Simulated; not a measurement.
AlB2-type PaSi2

Computed with an electronic-structure code (plane waves, PAW, 420 eV cutoff): PBEsol, scalar-relativistic, collinear spin, 10×10×8 k-mesh, Gaussian smearing of 0.05 eV. The datasets are the program's generated set soft_2.

Space group P6/mmm (No. 191). a = 4.015 Å, b = 4.015 Å, c = 3.890 Å, α = 90.00°, β = 90.00°, γ = 120.00°
| atom | site | symmetry | x | y | z |
| --- | --- | --- | --- | --- | --- |
| Pa | 1a | 6/mmm | 0.0000 | 0.0000 | 0.0000 |
| Si | 2d | -6m2 | 0.3333 | 0.6667 | 0.5000 |

The cell came from substitution into a structure type; whether the compound takes it is for experiment to say.

Magnetic state: non-magnetic, site spin moments none.

Question: Which orbitals carry the states at the Fermi level, and how many states are there?

Answer: Within 0.1 eV of it: Pa 5f 66 %, Pa 6d 16 %, Si 3p 13 % (shares among the projected shells). The density of states at the Fermi level is about 3.1 states/eV per cell, averaged over 0.3 eV.

Density of states (tetrahedra, averaged over 0.4 eV; states/eV per cell of 3 atoms; energy in eV from the Fermi level):

| E (eV) | DOS |
| --- | --- |
| -5.65 | 0.6 |
| -5.25 | 0.6 |
| -4.85 | 1.6 |
| -4.45 | 1.7 |
| -4.05 | 1.5 |
| -3.65 | 1.3 |
| -3.25 | 0.8 |
| -2.85 | 1.8 |
| -2.45 | 3.3 |
| -2.05 | 1.8 |
| -1.65 | 0.9 |
| -1.25 | 0.8 |
| -0.85 | 2.7 |
| -0.45 | 2.2 |
| -0.05 | 3.1 |
| 0.35 | 6.0 |
| 0.75 | 5.9 |
| 1.15 | 10.6 |
| 1.55 | 4.5 |
| 1.95 | 2.2 |
| 2.35 | 2.2 |
| 2.75 | 2.9 |
| 3.15 | 2.9 |
| 3.55 | 2.7 |
| 3.95 | 3.1 |
| 4.35 | 2.8 |
| 4.75 | 2.7 |
| 5.15 | 1.9 |

The calculation's cell holds 21 valence electrons, an odd number. Without magnetic order each band takes two, so one stays part-filled and the crystal must be a metal. (Only strong correlation, outside this picture, could make a Mott insulator of it.)

Spin–orbit coupling, which matters for such heavy elements, is left out. The run wasn't fully tested for a lower electronic state. The starting moments died out; a magnetic state reached from other starts isn't excluded.

The run behind this (3 atoms in its input, 3 SCF iterations) took 9.4 s of wall time on 4 threads (processor not recorded). Command: `dft run input.yaml --threads 4 --pin off --max-ram 4096MiB --backend cpu --events-out ev --progress --plain --runs-dir out`. The program was a development build.
